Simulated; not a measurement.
ZrO₂:
```
CELL_PARAMETERS angstrom
      5.21319     0.00000     0.00000
      0.00000     5.01478     0.00000
      0.00000     0.00000     5.02991
ATOMIC_POSITIONS crystal
  Zr 0.96849 0.73223 0.75346
  Zr 0.03151 0.26777 0.25346
  Zr 0.46849 0.26777 0.75346
  Zr 0.53151 0.73223 0.25346
  O  0.63195 0.92819 0.89012
  O  0.36805 0.07181 0.39012
  O  0.13195 0.07181 0.89012
  O  0.86805 0.92819 0.39012
  O  0.76569 0.46050 0.00042
  O  0.23431 0.53950 0.50042
  O  0.26569 0.53950 0.00042
  O  0.73431 0.46050 0.50042
```

Cartesian axes are those of the cell as given.

Q: Give the proper piezoelectric stress tensor with relaxed ions from LDA in a plane-wave PAW code.

A: In C/m², rows x, y, z, Voigt columns; mesh uncertainty up to 0.00.
```
 0.00   0.00   0.00   0.00  -0.19   0.00
 0.00   0.00   0.00   0.77   0.00   0.00
-1.20  -1.72  -1.77   0.00   0.00   0.00
```

The elastic tensor of the same run (GPa):

```
 406   168   130   0.0   0.0   0.0
 168   395   133   0.0   0.0   0.0
 130   133   373   0.0   0.0   0.0
 0.0   0.0   0.0  87.3   0.0   0.0
 0.0   0.0   0.0   0.0  94.8   0.0
 0.0   0.0   0.0   0.0   0.0   132
```

Q: Convert to strain constants d = e·S.

A: In pC/N:
```
 0.0   0.0   0.0   0.0  -2.0   0.0
 0.0   0.0   0.0   8.8   0.0   0.0
-0.6  -2.9  -3.5   0.0   0.0   0.0
```

Space group Pca2_1. The LDA relaxation kept the symmetry of its start. The run is not spin-polarised. Signs of piezoelectric constants follow the polarity of the cell as given.

Potentials: the later of the program's two PAW sets.
